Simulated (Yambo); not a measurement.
Yambo run on HgSe (space group P3_221, No. 154). The wavefunctions come from this Quantum ESPRESSO step (PBE, PseudoDojo stringent norm-conserving files, scalar-relativistic):

```
&CONTROL
  calculation = 'nscf'
  pseudo_dir = './pseudo'
  outdir = './out'
/
&SYSTEM
  ibrav = 0
  nat = 6
  ntyp = 2
  ecutwfc = 104.0
  ecutrho = 416.0
  occupations = 'fixed'
  force_symmorphic = .true.
  nbnd = 498
/
&ELECTRONS
  conv_thr = 6.000000000000001e-09
  diago_full_acc = .true.
  diago_thr_init = 1e-08
/
ATOMIC_SPECIES
Se 78.9710 Se.upf
Hg 200.5920 Hg.upf
CELL_PARAMETERS angstrom
  4.275248069207   0.000000000000   0.000000000000
 -2.137624034603   3.702473435413   0.000000000000
  0.000000000000   0.000000000000   9.782064579000
ATOMIC_POSITIONS crystal
Se  -0.000000000000   0.526574494800   0.833333333000
Se   0.473425505200   0.473425505200   0.499999999667
Se   0.526574494800   0.000000000000   0.166666666333
Hg   0.000000000000   0.679419940800   0.333333333000
Hg   0.320580059200   0.320580059200   0.000000000000
Hg   0.679419940800   0.000000000000   0.666666666333
K_POINTS automatic
3 3 1 0 0 0
```

Yambo input:

```
rim_cut
gw0
dyson
el_el_corr
HF_and_locXC
ppa
em1d
RandQpts= 1000000
RandGvec= 1 Ry
EXXRLvcs= 104 Ry
VXCRLvcs= 416 Ry
Chimod= "HARTREE"
% BndsRnXp
 40 | 496 |
%
NGsBlkXp= 12 Ry
% LongDrXp
 1.0 | 1.0 | 1.0 |
%
PPAPntXp= 27.2114 eV
% GbndRnge
 1 | 496 |
%
GTermKind= "BG"
DysSolver= "n"
ExtendOut
% QPkrange
 1 | 1 | 66 | 67 |
 3 | 3 | 66 | 67 |
%
```

k points by index: 1 = Γ, 3 = K.

Table of the .qp output:

```
#    K-point    Band    Eo [eV]    E [eV]    E-Eo [eV]    Vxc [eV]    Vnlxc [eV]    Sc|Eo [eV]    Sc|E [eV]    dSc/dw|Eo [eV]    Re(Z)    Im(Z)
#
    1    66    0.000000    -0.440617    -0.440617    -15.72386    -18.06331    1.782234    1.898834    -7.199414    0.790778    -0.001356
    1    67    0.709162    0.763110    0.053948    -15.62781    -13.12707    -2.432990    -2.446791    -6.953605    0.796468    -0.001328
    3    66    -0.833376    -1.315035    -0.481659    -14.99595    -17.36987    1.765517    1.892259    -7.158915    0.791710    -0.001353
    3    67    1.637668    1.764343    0.126676    -13.03519    -9.290328    -3.587791    -3.618185    -6.524311    0.806603    -0.001289
```
(The two width columns are left out.) Convergence of these settings isn't established.

Spin-orbit coupling is not included.

Geometry relaxed with PBE+D3(BJ).

This is not the ordinary phase of the substance; no match was found in the copy of COD used, and its stability was not checked.
